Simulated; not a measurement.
Fast substrates for surface-wave filters

A thin piezoelectric film on a fast substrate raises the frequency that a given finger pitch reaches and keeps the wave at the surface.

The yardstick is diamond. Isotropic (polycrystal) averages. Wavelength 2 μm (twice a pitch of 1.0 μm); target 2 GHz. All rows have a gap at this level.

### Data

Methods, by column: v_l, v_t: LDA, elastic tensor, Hill average; density: LDA, relaxed cell.

Definitions used: ν = (v_l² − 2v_t²)/(2(v_l² − v_t²)); v_R ≈ v_t (0.87 + 1.12ν)/(1 + ν); f = v_R/wavelength; pitch = v_R/2f.

| crystal | v_l (km/s) | v_t (km/s) | density (g/cm³) | Poisson ratio | Rayleigh speed (km/s) | frequency (GHz) | pitch for the target (nm) |
|---|---|---|---|---|---|---|---|
| LiNbO3 (R-3, hR10) | 5.78 | 3.05 | 4.64 | 0.307 | 2.833 | 1.42 | 708 |
| HfO2 (Pnma, oP12) | 5.99 | 3.10 | 12.24 | 0.317 | 2.884 | 1.44 | 721 |
| ZnSnO3 (R3c) | 6.60 | 3.39 | 7.05 | 0.321 | 3.155 | 1.58 | 789 |
| SnO2 (Pbcn, oP12) | 6.58 | 3.45 | 7.18 | 0.310 | 3.206 | 1.60 | 802 |
| LaScO3 (Pnma) | 7.01 | 3.81 | 6.05 | 0.290 | 3.529 | 1.76 | 882 |
| monoclinic ZrO2 | 7.20 | 4.00 | 6.01 | 0.277 | 3.697 | 1.85 | 924 |
| TiO2 (Pbca) | 9.07 | 4.62 | 4.27 | 0.325 | 4.303 | 2.15 | 1080 |
| diamond, reference | 18.15 | 12.26 | 3.62 | 0.080 | 10.893 | 5.45 | 2720 |

Runs started from generated or typed cells of the structure named: LaScO3; monoclinic ZrO2; TiO2; diamond. No claim is made that this is a known or stable phase: LiNbO3 (R-3, hR10). Of the phases: diamond is metastable against graphite at zero pressure. Over 15 meV/atom above the lowest phase of their formula at hand: LiNbO3 (R-3, hR10) (31 meV/atom, r²SCAN), HfO2 (Pnma, oP12) (67 meV/atom, LDA). Known as high-pressure phases, here at zero pressure: HfO2 (Pnma, oP12; cotunnite type), SnO2 (Pbcn, oP12). Spin–orbit coupling is left out unless named.

### Worked example

Arithmetic for monoclinic ZrO2:

ν = (7.20² − 2 × 4.00²)/(2 × (7.20² − 4.00²)) = 0.277; v_R = 4.00 × (0.87 + 1.12 × 0.277)/(1 + 0.277) = 3.697 km/s; f = 3.697/2 = 1.85 GHz; pitch for the target: 500 × 3.697/2 = 924 nm.

The steps for diamond:

ν = (18.15² − 2 × 12.26²)/(2 × (18.15² − 12.26²)) = 0.080; v_R = 12.26 × (0.87 + 1.12 × 0.080)/(1 + 0.080) = 10.893 km/s; f = 10.893/2 = 5.45 GHz; pitch for the target: 500 × 10.893/2 = 2720 nm.

### Result

In order of Rayleigh speed, highest first: diamond (10.893 ± 0.51), TiO2 (4.303 ± 0.24), monoclinic ZrO2 (3.697 ± 0.20) ≈ LaScO3 (3.529 ± 0.19), SnO2 (Pbcn, oP12) (3.206 ± 0.18) ≈ ZnSnO3 (3.155 ± 0.17), HfO2 (Pnma, oP12) (2.884 ± 0.16) ≈ LiNbO3 (R-3, hR10) (2.833 ± 0.16). The ± follows from allowances picked for this note (v_l 5 %, v_t 5 %, 3 % for the model), carried to first order and added in quadrature; ≈ joins neighbours closer than their two ± added in quadrature. On this figure 0 of 7 candidates do clearly better than the reference.

The usual expectation is that Rayleigh speed falls with density (speed goes as √(modulus/density), and light-element solids have the best ratio). These rows show that weakly (rank correlation −0.62 over 8 rows); without LiNbO3 (R-3, hR10) it is −0.96.

### Caveats

Single-crystal speeds depend on cut and direction, and the film changes the speed. Where several phases of a formula are at hand, those over 0.1 eV/atom above the lowest were not drawn (by r²SCAN where it compared them, else by the largest value; a layered or molecular lowest phase counts only with a dispersion term); other phases could lie lower still. The rows are a sample of crystals with v_t over 3 km/s, picked without regard to agreement with measurement. Limits of the draw: gap over 0.3 eV, v_l over 1.45 v_t, v_t over 3 km/s; for moduli and speeds, an anisotropy index under 2.5, no layered crystals; no unfamiliar magnets, and cubic perovskites only if shown or known to be stable. As a rule kept out of such tables: 4f compounds, open-shell compounds run without a Hubbard term, cells found unstable in the tests at hand, cells close to a higher symmetry, and runs set to a pressure or over 12 % in volume from the crystal's fullest run.
